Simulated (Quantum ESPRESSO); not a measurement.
```xyz
14
Lattice="6.3631 0.0000 0.0000 -3.1816 5.5106 0.0000 0.0000 0.0000 3.5526" Properties=species:S:1:pos:R:3 pbc="T T T"
Y      0.0000     3.6738     0.8882
Y      3.1816     1.8369     2.6645
H      5.0362     0.7723     0.8882
H     -1.8546     4.7383     2.6645
H      1.8492     4.7476     2.6645
H      1.3323     0.7630     0.8882
H      3.1762     3.9753     0.8882
H      0.0054     1.5353     2.6645
O      1.6468     3.7951     2.6645
O      1.5348     1.7156     0.8882
O      3.8999     3.3237     0.8882
O     -0.7183     2.1870     2.6645
O     -0.9284     5.0392     2.6645
O      4.1100     0.4714     0.8882
```
The geometry is a computed Materials Project entry, not a measured one. It is Y(HO)3 in P6₃/m; whether this form has been observed was not checked. Stability against distortions was not tested. The run has no spin polarisation.

A lattice sum over point charges, one formal value an element (Y +3, H +1, O -2), with no Sternheimer factor, costs far less than a self-consistent run. Taken along the main axis of each site's self-consistent tensor, it gives:

```json
[
 {"site": "Y (atoms 1, 2)", "V along that axis, point charges (a.u.)": "-0.012"},
 {"site": "H (atoms 3, 4, 5, 6, 7, 8)", "V along that axis, point charges (a.u.)": "-0.628"},
 {"site": "O (atoms 9, 10, 11, 12, 13, 14)", "V along that axis, point charges (a.u.)": "0.282"}
]
```

### Question
How do the values of PBE PAW (JTH datasets; density from pw.x of a modified build of Quantum ESPRESSO, gradients reconstructed from it by a script) compare?

### Answer
```tsv
site	Vzz, PAW (a.u.)	PAW over point charges
Y	-0.467	40
H	0.435	-0.7
O	1.253	4.4
```
Along that axis the sign differs on H.  Cores are frozen. Against all-electron runs on small test molecules, this scheme's |Vzz| missed by −3 to +1 % on H, −2 to +6 % on O. Y had no test against all-electron runs.
